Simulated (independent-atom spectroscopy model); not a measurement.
**Data sheet for CeSi₂Ni from an independent-atom model**

Density 6.267 g/cm³ (from a DFT-relaxed cell); formula mass 255 g/mol; mass fractions Ce 55.0 %, Si 22.0 %, Ni 23.0 %.

**Photoelectron survey.** Peak areas are calculated for a homogeneous solid (computed cross sections, dipole angular factors, TPP-2M paths, tabulated binding energies of the elements, no chemical shifts). The TPP-2M gap parameter is set to 0, which shortens the paths if the solid is an insulator. At this photon energy non-dipole terms are ignored and TPP-2M is extrapolated. Listed are full shells bound by more than 14 eV, with kinetic energy above 150 eV and area above 1 % of the strongest (a doublet is listed only if both partners pass the cuts on binding and kinetic energy, and then whole if its stronger partner passes 1 %); Auger lines and the 2s levels of N, O and F are left out, and shallow levels are bands in real solids.

Conditions: photon energy 2984.3 eV, 60° between source and analyser.

| binding energy (eV) | assignment | relative intensity |
| --- | --- | --- |
| 17.0 | Ce 5p3/2 | 4.0 |
| 19.8 | Ce 5p1/2 | 2.1 |
| 37.8 | Ce 5s | 2.3 |
| 66.2 | Ni 3p3/2 | 7.2 |
| 68.0 | Ni 3p1/2 | 3.8 |
| 99.2 | Si 2p3/2 | 3.1 |
| 99.8 | Si 2p1/2 | 1.6 |
| 109.0 | Ce 4d | 34.8 |
| 110.8 | Ni 3s | 7.2 |
| 149.7 | Si 2s | 11.7 |
| 206.5 | Ce 4p3/2 | 24.8 |
| 223.2 | Ce 4p1/2 | 12.9 |
| 291.0 | Ce 4s | 11.4 |
| 852.7 | Ni 2p3/2 | 48.7 |
| 870.0 | Ni 2p1/2 | 25.5 |
| 883.8 | Ce 3d5/2 | 97.4 |
| 902.4 | Ce 3d3/2 | 68.6 |
| 1008.6 | Ni 2s | 35.3 |
| 1187.0 | Ce 3p3/2 | 82.4 |
| 1274.0 | Ce 3p1/2 | 40.4 |
| 1436.0 | Ce 3s | 28.6 |
| 1839.0 | Si 1s | 100.0 |

**Electron-excited X-ray lines.** Calculated thin-foil intensities (RBEB ionisation, xraylib yields and rates) for an ideal detector. Only a fixed set of main lines is modelled (Kα, Kβ; from Sc Lℓ, Lη, Lα, Lβ1-4,6,15, Lγ1-3; from Gd Mα and Mβ, which are rough), and Siegbahn partners within 80 eV are merged at their weighted mean. Lines under 0.5 % are left out.

Conditions: 120 keV beam, spectrum up to 20 keV.

```
energy (keV)  assignment  relative intensity
       0.743       Ni Lℓ                 4.0
       0.760       Ni Lη                 1.0
       0.851    Ni Lα1,2                53.8
       0.868      Ni Lβ1                14.8
       0.940    Ni Lβ3,4                 2.9
       1.740    Si Kα1,2               100.0
       1.836    Si Kβ1,3                 2.8
       4.289       Ce Lℓ                 2.0
       4.730       Ce Lη                0.63
       4.838    Ce Lα1,2                52.0
       5.263      Ce Lβ1                22.9
       5.276      Ce Lβ4                 3.5
       5.363      Ce Lβ3                 5.3
       5.613   Ce Lβ2,15                 8.4
       6.054      Ce Lγ1                 3.8
       6.335    Ce Lγ2,3                 2.0
       7.472    Ni Kα1,2                52.5
       8.265    Ni Kβ1,3                 7.1
```

**Electron mean free paths.** Calculated: TPP-2M for λ, Dirac partial waves of free atoms for elastic scattering, and the effective attenuation length L = λ(1 − 0.738 ω), ω being the single-scattering albedo. The TPP-2M gap parameter is set to 0, which shortens the paths if the solid is an insulator. Both formulas are extrapolated above 2 keV.

TPP-2M valence count per formula unit: 27; free-electron plasmon energy 23.5 eV.

| energy (eV) | inelastic λ (nm) | elastic (nm) | transport (nm) | albedo | attenuation length (nm) |
| --- | --- | --- | --- | --- | --- |
| 300 | 0.798 | 0.417 | 1.54 | 0.341 | 0.597 |
| 700 | 1.41 | 0.658 | 3.58 | 0.283 | 1.12 |
| 832 | 1.60 | 0.727 | 4.39 | 0.267 | 1.29 |
| 1000 | 1.84 | 0.808 | 5.46 | 0.252 | 1.49 |
| 1200 | 2.11 | 0.901 | 6.89 | 0.234 | 1.74 |
| 2000 | 3.14 | 1.23 | 13.5 | 0.189 | 2.70 |
| 5000 | 6.62 | 2.23 | 50.0 | 0.117 | 6.05 |
| 5450 | 7.11 | 2.37 | 57.1 | 0.111 | 6.53 |
